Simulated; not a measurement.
## HfScInPb3Au2, molecular dynamics

Input:

```yaml
crystal:
  lattice:
    - [4.679295, 0.051341, -0.030418]
    - [-0.051341, -4.790546, 0.02432]
    - [-0.058388, -0.046684, 9.320942]
  atoms:
    - { symbol: Sc, position: [0.121304, 0.537303, 0.263035] }
    - { symbol: Au, position: [0.585741, 0.530168, 0.081293] }
    - { symbol: Au, position: [0.118247, 0.033452, 0.094556] }
    - { symbol: In, position: [0.638497, 0.014351, 0.276466] }
    - { symbol: Pb, position: [0.879398, 0.702184, 0.557761] }
    - { symbol: Pb, position: [0.382535, 0.173939, 0.548645] }
    - { symbol: Pb, position: [0.860522, 0.174199, 0.813066] }
    - { symbol: Hf, position: [0.38645, 0.62489, 0.80355] }
kpoints:
  mp_grid: { grid: [3, 3, 2] }
magnetization:
  spin_polarized: false
scf:
  occupations: { method: cold, width: 0.15 }
  max_iter: 50
hamiltonian:
  pseudopotentials: { kind: paw }
  xc: scan0x
basis:
  ecutwfc: 420
md:
  timestep: 1.5
  n_steps: 8
  ensemble: nve
  temperature: 300.0
  initial_velocities: maxwell_boltzmann
  seed: 917553
```

Run with:

```bash
dft run input.yaml --threads 2 --pin off --max-ram 2560MiB --backend cpu --events-out ev --progress --plain --runs-dir out
```

Origin of the cell: two films stacked, so it need not be a known compound.

Output (shortened):

```
Error: YAML parse error: error: line 24 column 7: hamiltonian.xc: unknown variant `scan0x`, expected one of `lda`, `lda-pw`, `pw92`, `pbe`, `pbesol`, `rpbe`, `revpbe`, `blyp`, `pbe0`, `revpbe0`, `b3lyp`, `b3lyp5`, `hse06`, `wpbeh`, `hiss`, `lc_wpbe`, `cam_b3lyp`, `hf`, `r2scan`, `r2scanh`, `r2scan0`, `r2scan50`
  --> <input>:24:7
   |
22 | hamiltonian:
23 |   pseudopotentials: { kind: paw }
24 |   xc: scan0x
   |       ^ hamiltonian.xc: unknown variant `scan0x`, expected one of `lda`, `lda-pw`, `pw92`, `pbe`, `pbesol`, `rpbe`, `revpbe`, `blyp`, `pbe0`, `revpbe0`, `b3lyp`, `b3lyp5`, `hse06`, `wpbeh`, `hiss`, `lc_wpbe`, `cam_b3lyp`, `hf`, `r2scan`, `r2scanh`, `r2scan0`, `r2scan50`
25 | basis:
26 |   ecutwfc: 420
   |
```

The input was rejected before any iteration.

The input was spoiled on purpose: an unknown functional.

The run behind this (8 atoms in its input) lasted 0.02 s of wall time on 2 threads of Arm Neoverse V2. The host was shared, so the time is rough. The program was a development build.
